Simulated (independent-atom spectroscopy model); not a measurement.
Photoelectron survey of Pr

Material: Pr, density 6.771 g/cm³ (from a cell in the Crystallography Open Database). Simulated without chemical shifts from Dirac-Slater cross sections, dipole angular factors and TPP-2M paths; analyser transmission is flat. The TPP-2M gap parameter is set to 0, which shortens the paths if the solid is an insulator. Listed are full shells bound by more than 14 eV, with kinetic energy above 150 eV and area above 1 % of the strongest (a doublet is listed only if both partners pass the cuts on binding and kinetic energy, and then whole if its stronger partner passes 1 %); Auger lines and the 2s levels of N, O and F are left out, and shallow levels are bands in real solids.

Input settings:

```yaml
task: "xps"
elements: ["Pr"]
counts: [1]
density: 6.771   # g/cm^3
photon_energy: 1486.7   # eV
source_analyser_angle: 54.7   # deg
valence_electrons: 9
tpp_gap_parameter: 0.0   # eV
```

Conditions: photon energy 1486.7 eV, 54.7° between source and analyser.

```csv
binding energy (eV),assignment,relative intensity
22.3,Pr 5p,4.3
37.4,Pr 5s,1.5
115.1,Pr 4d,44.8
217.6,Pr 4p3/2,17.9
236.3,Pr 4p1/2,8.5
304.5,Pr 4s,6.9
928.8,Pr 3d5/2,100.0
948.3,Pr 3d3/2,67.3
```
